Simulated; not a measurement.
An input:

Input:
```yaml
crystal:
  lattice:
    - [4.2322604084, 0.0, 0.0]
    - [0.0, 4.2322604084, 0.0]
    - [0.0, 0.0, 4.2322604084]
  atoms:
    - { symbol: Ti, position: [0.5, 0.5, 0.0] }
    - { symbol: Ti, position: [0.0, 0.5, 0.5] }
    - { symbol: Ti, position: [0.5, 0.0, 0.5] }
    - { symbol: In, position: [0.0, 0.0, 0.0] }
    - { symbol: C, position: [0.5, 0.5, 0.5] }
kpoints:
  mp_grid: { grid: [10, 10, 10] }
hamiltonian:
  xc: r2scan
  pseudopotentials: { paw: { folder: ./paw }, kind: paw }
scf:
  occupations: { method: gaussian, width: 0.05 }
relax:
  f_tol: 0.01
  max_steps: 60
  cell: { stress_tol: 0.015 }
output: { eigenvalues: true }
```

Question: How many symmetry operations and irreducible k-points will the run report?

Answer: 48 operations, 56 of 1000 k-points.

Question: With a cutoff of 500 eV, how many plane waves at Γ?

Answer: 1935.

It took roughly 70 core-seconds on shared server cores.

Space group Pm-3m (anti-perovskite). The first step of the workflow began from a Materials Project structure, measured or hypothetical; the Crystallography Open Database copy checked does not list it. Whether it is the stable phase at ambient conditions was not checked. The r²SCAN relaxation kept the symmetry of its start; its stability against distortions is not shown here. No spin polarisation was allowed.

Potentials: the earlier of the program's two PAW sets. The files were generated under PBE; for other functionals the program regenerates the frozen cores, and for LDA and PBEsol the local potential too.

The program is a plane-wave DFT code.
